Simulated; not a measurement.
### Question
Sm (9R (Sm type), R-3m) is relaxed with DFT-PBE+D3(BJ) with PAW potentials. What lattice parameters of the conventional cell result?

### Answer
a = 3.702 Å, c = 26.995 Å.

### Question
Give the free coordinates with the occupied sites.

### Answer
In one choice of origin and axes:

```
atom  site  symmetry       x       y       z
----  ----  --------  ------  ------  ------
Sm      3a       -3m  0.0000  0.0000  0.0000
Sm      6c        3m  0.0000  0.0000  0.2222
```

The cell was relaxed with PBE+D3(BJ) under the symmetry of its start. The final state is ferromagnetic, the only order run, not a proven ground state. Caveat: open 4f shells can settle in a state that is not the lowest. No Hubbard U is applied. The pairwise dispersion correction was not fitted to metals. Axis ratios of metals converge slowly with the k-mesh, so a and c are less sure than the volume. Scalar-relativistic: spin–orbit coupling is off unless named, which matters more the heavier the elements.

Potentials: the later of the program's two PAW sets.
